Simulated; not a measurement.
ScAl3 (Cu3Au type, space group No. 221), a = b = c = 4.031 Å, α = β = γ = 90.00°.

Relaxed with LDA.

**Question.** Decompose the optical modes at the zone centre into irreducible representations, and say which are infrared and Raman allowed.

**Answer.** Point group m-3m: Γ_opt = 2T1u + T2u. Infrared: T1u. Raman: none.

**Question.** Assign frequencies (DFPT, LDA in a plane-wave PAW code).

**Answer.** T1u 247, T2u 262, T1u 342 cm⁻¹.

Space group Pm-3m (Cu3Au type). The cell was relaxed with LDA under the symmetry of its start. No spin polarisation was allowed. As this level gives no gap, phonon frequencies hold no LO–TO term and depend on the k-mesh and smearing (Fermi–Dirac, 0.1 eV here).

Potentials: the earlier of the program's two PAW sets. The files were generated under PBE; for other functionals the program regenerates the frozen cores, and for LDA and PBEsol the local potential too.
